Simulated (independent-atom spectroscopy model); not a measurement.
# X-ray reflectivity of HfN / GaN

Simulated: specular X-ray reflectivity by Parratt recursion with Névot-Croce roughness and Henke factors; no beam divergence or background; θ is the grazing angle of incidence, not 2θ. Photon energy 8047.8 eV; layers from the top.

| layer | density (g/cm³) | thickness (nm) | roughness of its top (nm) |
| --- | --- | --- | --- |
| HfN | 12.1 | 3.12 | 0.62 |
| GaN | 6.15 | substrate | 0.37 |

```tsv
θ (°)	log₁₀ R
0.1	-0.02
0.15	-0.02
0.2	-0.03
0.25	-0.05
0.3	-0.07
0.35	-0.36
0.4	-0.69
0.45	-0.90
0.5	-1.07
0.55	-1.22
0.6	-1.37
0.65	-1.51
0.7	-1.65
0.75	-1.79
0.8	-1.93
0.85	-2.07
0.9	-2.22
0.95	-2.37
1	-2.53
1.05	-2.70
1.1	-2.88
1.15	-3.07
1.2	-3.28
1.25	-3.51
1.3	-3.77
1.35	-4.07
1.4	-4.42
1.45	-4.81
1.5	-5.13
1.55	-5.09
1.6	-4.89
1.65	-4.73
1.7	-4.61
1.75	-4.54
1.8	-4.50
1.85	-4.49
1.9	-4.50
1.95	-4.52
2	-4.56
2.05	-4.61
2.1	-4.68
2.15	-4.75
2.2	-4.84
2.25	-4.94
2.3	-5.04
2.35	-5.16
2.4	-5.28
2.45	-5.42
2.5	-5.56
2.55	-5.72
2.6	-5.88
2.65	-6.04
2.7	-6.19
2.75	-6.32
2.8	-6.43
2.85	-6.50
2.9	-6.54
2.95	-6.56
3	-6.57
3.05	-6.58
```

The reflectivity stays below one half from 0.35° on. Away from its ends the grid shows 1 minimum deeper than 0.02 in log₁₀ R, and log₁₀ R is -6.6 at 3.05°.
